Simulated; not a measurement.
AlP (zinc blende)

```yaml
crystal:
  lattice:
    - [0.00000, 2.73927, 2.73927]
    - [2.73927, 0.00000, 2.73927]
    - [2.73927, 2.73927, 0.00000]
  atoms:
    - { symbol: P, position: [0.75000, 0.75000, 0.75000] }
    - { symbol: Al, position: [0.00000, 0.00000, 0.00000] }
```

The slice is a {110} plane (indices of the conventional cell) through the point (0.750, 0.750, 0.750) (fractional), spanned by u = [100] and v = [1 -1 -1] in vectors of this cell: u (3.87 Å) and v (5.48 Å, at 90° to u). It covers one period; positions are fractions (u, v).

Computed with r2SCAN (plane waves to 500 eV, PAW, scalar-relativistic). k mesh 10×10×10. These are valence fields of a PAW run, semicore shells included where kept as valence: close to a nucleus they are smooth pseudo fields. AlP was relaxed with its symmetry unable to fall.

Question: Around which element is the density of the highest valence band (whole band, smooth part) largest on this plane?

Answer: P. Mean over a disc round each atom, of radius 0.45 times the shortest bond: P 0.140, Al 0.032 e/Å³.

Question: What is the valence density on the shortest P–Al line in this plane (2.37 Å), at its midpoint?

Answer: 0.52 e/Å³.

Question: The ELF has a maximum in the middle third of the P–Al line. Where, and how high?

Answer: 0.95, 1.2 Å from P.

Question: Predict the map of the valence electron density on the slice.

Answer: 
```
|==**%%@@@@@@%%##**++++++**##%%@@@@@@%%**|
|##%%@@@@@@@@%%##****++****##%%@@@@@@@@%%|
|@@@@@@@@@@%%%%##****++****##%%%%@@@@@@@@|
|@@@@@@@@%%%%%%##**++==++**##%%%%%%@@@@@@|
|%%%%%%%%%%%%##**++------++**##%%%%%%%%%%|
|############**++==--::--==++**##########|
|**************==--::::::--==************|
|====++++++++++==----::----==++++++++++==|
|------====++++==----------==++++====----|
|::::::----====++==========++====----::::|
|......::--====++++++++++++++====--::....|
|    ....::--====++++++++++====--::....  |
|      ..::----==++++++++++==----::..    |
|      ....::----==========----::....    |
|      ....::::------==------::::....    |
|      ......::::::------::::::......    |
|................::::::::::..............|
|::::::..............................::::|
|------::::......          ......::::----|
|======----::....          ....::----====|
|**++++++==--::..          ..::--==++++++|
|####****++==--::..      ..::--==++****##|
|%%%%####**++==::....  ....::==++**####%%|
|@@@@%%%%##**++--::......::--++**##%%%%@@|
|@@@@@@%%%%##++==--::::::--==++##%%%%@@@@|
|##%%%%@@%%##**++==------==++**##%%@@%%%%|
|==++%%@@@@%%##**++======++**##%%@@@@%%++|
|  ==##@@@@%%##**++++==++++**##%%@@@@##==|
```
Scale: ten equal steps from -1.72 (start of ' ') to -0.08 (end of '@'), in the order ' .:-=+*#%@'. Values: log₁₀ of the valence density in e/Å³. The map has 20 points along u (two characters each, u = 0 at the left) and 28 along v (v = 0 in the bottom row). The scale is logarithmic, as a density can span decades between atoms and voids.
